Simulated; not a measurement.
Phonons of a relaxed structure of Hf by density-functional perturbation theory (low response-accuracy setting, no LO–TO term) at Γ and zone-boundary points with q components 0 or ½ of the primitive reciprocal vectors. These are r2SCAN (plane waves to 500 eV, PAW, scalar-relativistic) values and carry that method's errors. Γ-centred k-mesh 14×14×8, Fermi–Dirac smearing 0.05 eV. The values are rounded to 5 cm⁻¹; in metals and narrow-gap cells they move by 10 % and more with mesh and smearing.

```yaml
crystal:
  lattice:
    - [3.19784, 0.00000, 0.00000]
    - [-1.59892, 2.76941, 0.00000]
    - [0.00000, 0.00000, 5.04744]
  atoms:
    - { symbol: Hf, position: [0.33333, 0.66667, 0.75000] }
    - { symbol: Hf, position: [0.66667, 0.33333, 0.25000] }
```

Space group P6₃/mmc (No. 194), hcp (Mg type).

| q | wavenumbers (cm⁻¹; i marks imaginary) |
|---|---|
| Γ | 0 (×3), 85 (×2), 95 |
| M (½, 0, 0) | 70, 75, 120, 125, 135, 140 |
| A (0, 0, ½) | 60 (×4), 110 (×2) |
| L (½, 0, ½) | 104 (×2), 106 (×2), 160 (×2); the two lowest pairs are distinct levels, given here to 1 cm⁻¹ |

No instability shows at these points (nothing beyond 15i cm⁻¹, the threshold used here). Other wavevectors were not sampled, so this does not prove stability.

No spin polarisation in the result.
